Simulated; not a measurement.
TlF:
```
TlF
1.0
    6.17303     0.00000     0.00000
    0.00000     5.61208     0.00000
    0.00000     0.00000     5.19053
Tl F
4 4
Direct
  0.25194   0.50608   0.25000
  0.74806   0.49392   0.75000
  0.25194   0.99392   0.75000
  0.74806   0.00608   0.25000
  0.86104   0.57236   0.25000
  0.13896   0.42764   0.75000
  0.86104   0.92764   0.75000
  0.13896   0.07236   0.25000
```

Relaxed with r²SCAN+D4. Special points in fractions of this cell's reciprocal vectors: Γ (0.000, 0.000, 0.000); X (0.500, 0.000, 0.000); S (0.500, 0.500, 0.000); Y (0.000, 0.500, 0.000); Z (0.000, 0.000, 0.500); U (0.500, 0.000, 0.500); R (0.500, 0.500, 0.500); T (0.000, 0.500, 0.500).

### Question
List the band energies nearest the valence-band maximum at these points for DFT-r²SCAN+D4 with spin–orbit coupling with PAW potentials.

### Answer
In eV from the valence-band maximum; about four levels below and three above (degenerate sets whole), none deeper than 8.9 eV; points with the same levels are listed once.

```csv
k,below,above
Γ,-0.40 -0.40 -0.23 -0.23,4.31 4.31 4.35 4.35
X,-0.20 -0.20 -0.08 -0.08,4.26 4.26 4.49 4.49
S,-0.43 -0.43 -0.43 -0.43,4.91 4.91 4.91 4.91
Y,0.00 0.00 0.00 0.00,5.11 5.11 5.11 5.11
Z,-0.03 -0.03 -0.03 -0.03,5.09 5.09 5.09 5.09
U,-0.33 -0.33 -0.33 -0.33,4.74 4.74 4.74 4.74
R,-0.21 -0.21 -0.21 -0.21,3.46 3.46 3.46 3.46
T,-0.45 -0.45 -0.45 -0.45,4.44 4.44 4.44 4.44
```

Space group Pbcm. The workflow started from a Materials Project entry (that database holds measured and hypothetical structures alike); the Crystallography Open Database files this formula in space group No. 57, but the cells were not matched. Whether it is the stable phase at ambient conditions was not checked. The cell was relaxed with r²SCAN+D4 under the symmetry of its start; its stability against distortions is not shown here.

Potentials: the earlier of the program's two PAW sets.
